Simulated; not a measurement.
Li4MoO5:
```cif
data_Li8Mo2O10
_chemical_formula_sum 'Li8 Mo2 O10'
_space_group_name_H-M_alt 'I4'
_space_group_IT_number 79
_space_group_name_Hall 'I 4'
_cell_length_a 6.46340
_cell_length_b 6.46340
_cell_length_c 4.23974
_cell_angle_alpha 90.000
_cell_angle_beta 90.000
_cell_angle_gamma 90.000
loop_
_atom_site_label
_atom_site_type_symbol
_atom_site_symmetry_multiplicity
_atom_site_Wyckoff_symbol
_atom_site_fract_x
_atom_site_fract_y
_atom_site_fract_z
_atom_site_occupancy
Li1 Li 8 c 0.40060 0.18718 0.00475 1
Mo1 Mo 2 a 0.00000 0.00000 0.05149 1
O1 O 8 c 0.41171 0.22617 0.48322 1
O2 O 2 a 0.00000 0.00000 0.47827 1
```
(The calculation used a cell of 10 atoms; values per cell refer to that cell.)

Relaxed at zero pressure with DFT-r²SCAN with PAW potentials.

Q: The volume is raised by 9 % and shape and atoms relax at that volume. What pressure results, and how do the axes share the change?

A: -3.5 GPa; a -1.2 %, b -1.2 %, c 11.6 %; the energy rises by 10 meV/atom.

Q: The gap sampled on the k-mesh is 3.35 eV before. And after?

A: 3.27 eV.

Q: Give the new structure.

A: 
Space group I4 (No. 79); a = b = 6.386 Å, c = 4.734 Å, α = β = γ = 90.00°

```
atom  site  symmetry       x       y       z
----  ----  --------  ------  ------  ------
Li      8c         1  0.4071  0.1909  0.0327
Mo      2a       4..  0.0000  0.0000  0.0554
O       8c         1  0.4127  0.2271  0.4649
O       2a       4..  0.0000  0.0000  0.4360
```

The phase is kept; no other phase was compared at this pressure.

The first step of the workflow began from a Materials Project structure, measured or hypothetical; the Crystallography Open Database copy checked does not list it. COD files the formula under space group No. 2, so this cell is another polymorph or a model. Its standing as an ambient phase is unchecked. The r²SCAN relaxation kept the symmetry of its start; its stability against distortions is not shown here. The run is not spin-polarised. No Hubbard U is applied. Spin–orbit coupling is left out wherever it is not named.

Potentials: the later of the program's two PAW sets.
